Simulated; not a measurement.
YN (rock salt, Fm-3m) at seven volumes, plane-wave PAW PBE, scaled uniformly. One row is withheld.

```
V (Å³/atom)  P (GPa)
-----------  -------
13.431         18.35
13.874         11.25
14.317          5.19
14.760          0.01
15.202         -4.42
15.645             ?
16.088        -11.44
```

**Question.** Fit the shown pressures and predict the withheld one.

**Answer.** P = (3/2)B₀(x^(7/2) − x^(5/2))[1 + (3/4)(B′ − 4)(x − 1)] with x = (V₀/V)^(2/3). Least squares on the six rows gives V₀ = 14.761 Å³/atom, B₀ = 159 GPa, B′ = 4.21. At V = 15.645, x = 0.9620 and P = -8.18 GPa. The run itself gave -8.20 GPa.

The cell was relaxed with PBE under the symmetry of its start. No spin polarisation was allowed.

Potentials: the later of the program's two PAW sets.
